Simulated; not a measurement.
BP:
```cif
data_BP
_chemical_formula_sum 'B1 P1'
_space_group_name_H-M_alt 'P 1'
_space_group_IT_number 1
_cell_length_a 3.20770
_cell_length_b 3.20770
_cell_length_c 3.20770
_cell_angle_alpha 60.000
_cell_angle_beta 60.000
_cell_angle_gamma 60.000
loop_
_space_group_symop_operation_xyz
  'x, y, z'
loop_
_atom_site_label
_atom_site_type_symbol
_atom_site_fract_x
_atom_site_fract_y
_atom_site_fract_z
_atom_site_occupancy
B1 B 0.25000 0.25000 0.25000 1
P1 P 0.50000 0.50000 0.50000 1
```

This is the r²SCAN-relaxed structure.

**Question.** All from r²SCAN (plane waves, PAW), unless another level is named. Give the Born charges (a third of the trace).

**Answer.** B -0.46, P +0.46 e.

**Question.** What about the electronic dielectric constant ε∞ (DFPT)?

**Answer.** 8.74.

**Question.** Predict the Bader charges.

**Answer.** B +0.64, P -0.64 e.

**Question.** Give the largest static χ(2) component.

**Answer.** 21 pm/V.

Space group F-43m (zinc blende). Symmetry was held in the r²SCAN relaxation; phonons on a q-mesh show no instability. The volume moved by 17 % from the start of the relaxation.

Potentials: the later of the program's two PAW sets.
